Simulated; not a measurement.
# What DFT gives for Rb2PdC4I2

```
C Rb I Pd
1.0
    -3.71122    3.71122    3.98173
     3.71122   -3.71122    3.98173
     3.71122    3.71122   -3.98173
C Rb I Pd
4 2 2 1
Direct
  0.20430 0.20430 0.40860
  0.20430 0.79570 0.00000
  0.79570 0.79570 0.59140
  0.79570 0.20430 0.00000
  0.25000 0.75000 0.50000
  0.75000 0.25000 0.50000
  0.34730 0.34730 0.00000
  0.65270 0.65270 0.00000
  0.00000 0.00000 0.00000
```

The numbers come from plane-wave PAW DFT: r2SCAN, no spin polarisation, 500 eV, 7×7×7 Γ-centred k points, fermi-dirac occupations (width 0.1 eV). Nothing was relaxed.

Q: Which atom feels the largest force, and which way?

A: The largest is on I8 (and as large on other atoms): 5.35 eV/Å, components (0.00, 0.00, 5.35). It makes 180° with the line to a nearest neighbour, I7 at 2.43 Å, pointing away from it.

Q: Metal or insulator?

A: It is a metal, with about 8.5 states/eV a cell as the mean within 0.25 eV of the Fermi level, mostly C p (80 %).

Q: Is the cell too large or too small?

A: The pressure is 1.1 GPa (compression positive), so with the atoms held at these fractions the cell would first expand; the forces are large, so a full relaxation may end otherwise. The principal stresses -6.9, -6.9, 16.9 GPa differ, so its shape would change too.

Q: What is the formation energy?

A: 2.34 eV an atom against the elements' usual phases (free molecules for gases, crystals otherwise, with no correction for O₂ or N₂), so at this geometry it isn't bound against them. Relaxing would lower it.

Origin: a known structure type with other elements, at an estimated volume, so it need not be a known compound. Caveats: many states at the Fermi level without spin polarisation, so a magnetic state may lie lower; atoms or cell far from equilibrium.

The run behind this (9 atoms in its input) took 2.4 min (wall time) on one thread (processor not recorded). The program was a development build.
